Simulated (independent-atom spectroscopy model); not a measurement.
# X-ray reflectivity of GaAs / TaN / Al / Si

Calculated: specular X-ray reflectivity by Parratt recursion with Névot-Croce roughness and Henke factors; no beam divergence or background; θ is the grazing angle of incidence, not 2θ. Photon energy 10000 eV; layers from the top.

```
layer  density (g/cm³)  thickness (nm)  roughness of its top (nm)
 GaAs             4.63            7.67                       0.97
  TaN            13.94              12                       0.28
   Al             2.63            31.2                       0.91
   Si             2.33       substrate                       0.61
```

```
θ (°)  log₁₀ R
 0.07    -0.01
 0.09    -0.01
 0.11    -0.01
 0.13    -0.02
 0.15    -0.02
 0.17    -0.02
 0.19    -0.03
 0.21    -0.04
 0.23    -0.05
 0.25    -0.07
 0.27    -0.10
 0.29    -0.15
 0.31    -0.23
 0.33    -0.35
 0.35    -0.49
 0.37    -0.64
 0.39    -0.78
 0.41    -0.95
 0.43    -1.18
 0.45    -1.50
 0.47    -1.84
 0.49    -1.83
 0.51    -1.64
 0.53    -1.54
 0.55    -1.53
 0.57    -1.59
 0.59    -1.73
 0.61    -1.96
 0.63    -2.27
 0.65    -2.66
 0.67    -3.16
 0.69    -3.58
 0.71    -3.36
 0.73    -3.10
 0.75    -2.96
 0.77    -2.85
 0.79    -2.76
 0.81    -2.69
 0.83    -2.68
 0.85    -2.73
 0.87    -2.81
 0.89    -2.92
 0.91    -3.08
 0.93    -3.29
 0.95    -3.43
 0.97    -3.44
 0.99    -3.40
 1.01    -3.35
 1.03    -3.29
 1.05    -3.26
```

The reflectivity stays below one half from 0.33° on. Away from its ends the grid shows 3 minima deeper than 0.02 in log₁₀ R, and log₁₀ R is -3.3 at 1.05°. Above the critical angle this step would barely resolve the fastest fringes.
